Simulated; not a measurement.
The relaxed structure here is a generated cell of Pb: the first start was made by a random draw of sites in a space group, and the end was not matched to a known phase here, so it may be hypothetical. Known forms of Pb include space group No. 225.

One stationary structure of Pb. Level of theory: r2SCAN (plane waves to 500 eV, PAW, scalar-relativistic).

```cif
data_Pb
_chemical_formula_sum 'Pb1'
_space_group_name_H-M_alt 'P 1'
_space_group_IT_number 1
_cell_length_a 3.38573
_cell_length_b 3.38573
_cell_length_c 3.23183
_cell_angle_alpha 90.000
_cell_angle_beta 90.000
_cell_angle_gamma 120.000
loop_
_space_group_symop_operation_xyz
  'x, y, z'
loop_
_atom_site_label
_atom_site_type_symbol
_atom_site_fract_x
_atom_site_fract_y
_atom_site_fract_z
_atom_site_occupancy
Pb1 Pb 0.00000 0.00000 0.50000 1
```

Question: Find the space group and the Wyckoff positions (tolerance 0.01 Å).

Answer: Space group P6/mmm (No. 191); a = 3.386 Å, b = 3.386 Å, c = 3.232 Å, α = 90.00°, β = 90.00°, γ = 120.00°

```csv
atom,site,symmetry,x,y,z
Pb,1b,6/mmm,0.0000,0.0000,0.5000
```

This is the AFLOW prototype A_hP1_191_a (A_f, as in Sn).

Question: Give the shortest distances between elements (the closest pairs, up to four, under 3.6 Å).

Answer: Pb–Pb 3.23 Å.

The volume per atom is 32.08 Å³. The band gap is zero (metallic) and the density of states at the Fermi level is about 0.49 states/eV/atom (0.05 eV Fermi–Dirac broadening, 16×16×14 k-mesh).

No spin polarisation in the result.

The run could not lose the symmetry of its start, so the end can be a saddle point.
